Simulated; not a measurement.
An input (plane waves, PAW) for LiAt in the rocksalt structure that has something wrong with it:

```yaml
crystal:
  lattice:
    - [0.0, 3.0504457234, 3.0504457234]
    - [3.0504457234, 0.0, 3.0504457234]
    - [3.0504457234, 3.0504457234, 0.0]
  atoms:
    - { symbol: li, position: [0.5, 0.5, 0.5] }
    - { symbol: At, position: [0.0, 0.0, 0.0] }
basis:
  ecutwfc: 600
  ecutrho_ratio: 5
kpoints:
  mp_grid: { grid: [6, 6, 6] }
hamiltonian:
  xc: pbesol
scf:
  occupations: { method: gaussian, width: 0.05 }
  max_iter: 80
output:
  forces: true
  stress: true
```

Launched as:
```sh
dft run input.yaml --threads 4 --pin off --max-ram 4096MiB --backend cpu --events-out ev --progress --plain --runs-dir out
```

Q: What is wrong with it?

A: An unknown element. Against the sound input: crystal.atoms[0].symbol: "Li" → "li" (the cap on iterations is only a precaution).

What the program printed:

```
Error: YAML parse error: error: line 7 column 17: `li` is not an element symbol (H … Og, case-exact)
```

The input was refused before any iteration. It ran for 0.01 s on 4 threads of Arm Neoverse V2, on a shared host, peak memory 0.06 GiB. The run before the change (PBEsol, 600 eV, 6×6×6 mesh) gave:

```tsv
run	P (GPa)	gap on the mesh (eV)	cell moment (μB)	largest force component (eV/Å)
sound	0.0	2.80	–	0.000
```

The structure was built from a prototype; whether the compound forms in it isn't claimed.

Of that run: Semilocal functionals underestimate band gaps, commonly by a third or more. The cutoff lies a little under the one recommended for one of the datasets.
